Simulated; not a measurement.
hypothetical LaNbN3 (space group R3c)

```yaml
crystal:
  lattice:
    - [2.87612, 1.66053, 4.61229]
    - [-2.87612, 1.66053, 4.61229]
    - [0.00000, -3.32106, 4.61229]
  atoms:
    - { symbol: La, position: [0.53952, 0.53952, 0.53952] }
    - { symbol: La, position: [0.03952, 0.03952, 0.03952] }
    - { symbol: Nb, position: [0.79108, 0.79108, 0.79108] }
    - { symbol: Nb, position: [0.29108, 0.29108, 0.29108] }
    - { symbol: N, position: [0.98095, 0.11558, 0.55455] }
    - { symbol: N, position: [0.55455, 0.98095, 0.11558] }
    - { symbol: N, position: [0.11558, 0.55455, 0.98095] }
    - { symbol: N, position: [0.05455, 0.61558, 0.48095] }
    - { symbol: N, position: [0.61558, 0.48095, 0.05455] }
    - { symbol: N, position: [0.48095, 0.05455, 0.61558] }
```

The volume is varied about the relaxed value V₀ at fixed cell shape. The atoms relax within the cell's symmetry.

Level of theory: PBEsol (plane waves to 420 eV, PAW, scalar-relativistic). k mesh 10×10×10 (Γ-centred), Fermi-Dirac smearing 0.05 eV. E stands for the smeared free energy. Compression counts positive. The points do not follow one Birch-Murnaghan curve well, so no fit is quoted. LaNbN3 is run without spin polarisation. LaNbN3 was placed on the given prototype; in this space group it isn't among the measured cells at hand, so it is a hypothetical phase, unless it forms under other conditions. LaNbN3 was relaxed with its symmetry unable to fall. ΔE is measured from the relaxed starting cell.

```tsv
V (Å³/atom)	ΔE (meV/atom)	P (GPa)
11.102	286	49.8
11.631	149	33.7
12.159	61	20.1
12.688	14	8.8
13.217	0	0.0
13.745	12	-6.8
14.274	42	-11.5
14.803	86	-14.5
15.331	137	-16.4
```

Derived quantities:

| Quantity | Value |
|---|---|
| Pressure at the smallest volume | 49.8 GPa |
| Energy cost of the largest compression | 286 meV/atom |
| Energy cost of the largest expansion | 137 meV/atom |

(A scan under strain: stresses follow from slopes of the energy per volume, elastic moduli from its curvatures.)
